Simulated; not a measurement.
# PaFe3

Method: PBEsol, scalar-relativistic; collinear spin; PAW, 420 eV, Γ-centred 8×8×8 mesh, 0.05 eV Gaussian smearing; PAW files: the program's generated set soft_2.

```
Pa Fe
1.0
     3.78909    0.00000    0.00000
     0.00000    3.78909    0.00000
     0.00000    0.00000    3.79456
Pa Fe
1 3
Direct
  0.00000 0.00000 0.00000
  0.50000 0.50000 0.00000
  0.50000 0.00000 0.50000
  0.00000 0.50000 0.50000
```

The chain of runs began from a structure of the Materials Project database, expanded in volume; all values here are this work's own. Such entries can be computed or ordered models and not known phases.

Magnetic state: ferromagnetic, site spin moments Pa -0.24; Fe 0.96, 0.98 μB.

At this volume the pressure is -5.9 GPa, so the search was stopped short, and this level's equilibrium lies at a smaller volume.

The cell has space group Pm-3m (read at 0.01 Å). In it the stress is -5.88, -5.88, -6.02, 0.00, 0.00, 0.00 GPa, so the shape isn't fully relaxed, and the largest force component 0.000 eV/Å. Each change below starts from this cell, without further relaxation. Stress is in GPa, positive in compression, in the order xx, yy, zz, yz, xz, xy; energies are counted from the cell above and are free energies with the smearing's entropy, which match forces and stress in a metal.

Problem. What happens when atom 2 (Fe) is moved by 0.08 Å along y?

Solution. The energy changes by 15.7 meV per cell, and the force on it along the shift is -0.396 eV/Å (−F/u = 4.95 eV/Å²). Stress: -5.83, -5.60, -5.96, 0.00, 0.00, 0.00.
```tsv
atom	Fx (eV/Å)	Fy	Fz
Pa1	0.000	0.230	0.000
Fe2	0.000	-0.396	0.000
Fe3	0.000	0.150	0.000
Fe4	0.000	0.017	0.000
```
In a harmonic crystal the energy would rise by −½F·u = ½ × 4.95 × 0.08² eV = 15.9 meV, which matches.

Problem. What stress follows from an engineering strain of 1 % in yy, atoms carried along?

Solution. -6.97, -7.92, -7.12, 0.00, 0.00, 0.00 GPa; the energy changes by 23.5 meV per cell. Spin moments: Pa -0.26; Fe 1.03, 0.97, 1.04 μB.
The change of the stress over the strain gives a clamped-atom stiffness of about 204 GPa for this component, a secant value that lies under the elastic constant in tension and over it in compression, by several per cent for each per cent of strain.
In a harmonic crystal the energy would rise by V(½Cε² − σ₀ε), with σ₀ the stress of the unstrained cell, = 23.5 meV, which matches.

For elements this heavy, spin–orbit coupling would shift levels and gaps; it isn't included here. The run wasn't fully tested for a lower electronic state. Site moments are of spin, integrated over atomic spheres.

Run times: 3 timed runs behind this (inputs of 4 atoms) took 18 to 19 s of wall time each, on 4 threads (processor not recorded). The program was a development build.
